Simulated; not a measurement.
Formation energies at 0 K from the unnamed program at the r²SCAN level (PAW), against the elements in the same set-up, with no fitted corrections:

```csv
phase,ΔH_f (eV/atom)
"ScAl3, Cu3Au type",-0.491
"ScAl2, MoSi2 or CaC2 type",-0.272
```

Q: Is Sc2Al, MoSi2 or CaC2 type stable against these phases and the elements? Estimate its formation energy too.

A: Its ΔH_f is -0.338 eV/atom. The lowest competing mixture is 0.56 Sc + 0.44 ScAl3 (fractions of atoms) at -0.218 eV/atom, so it lies 120 meV/atom below it and is stable within this set. This set leaves out known compounds: ScAl (CsCl type), ScAl2 in its real MgCu2 type and Sc2Al in its real Ni2In type. So the result doesn't show that this hypothetical cell is stable in the real Sc-Al system.

Constructed cells (a structure type filled with these elements, in neither database checked): Sc2Al, MoSi2 or CaC2 type; ScAl2, MoSi2 or CaC2 type. Both relaxed to a much longer c axis, relative to a, than MoSi2 or CaC2 has, so they are closer to the CuZr2 type, which shares the space group and sites. All cells were relaxed under the symmetry of their starts (and spin orders); stability against distortions was not tested throughout. Named crystals with no word on spin ran without spin polarisation.

Potentials: the earlier of the program's two PAW sets. The files were generated under PBE; for other functionals the program regenerates the frozen cores, and for LDA and PBEsol the local potential too.

Formation energies count from the lowest solids of the elements computed at the same level, not from gases.
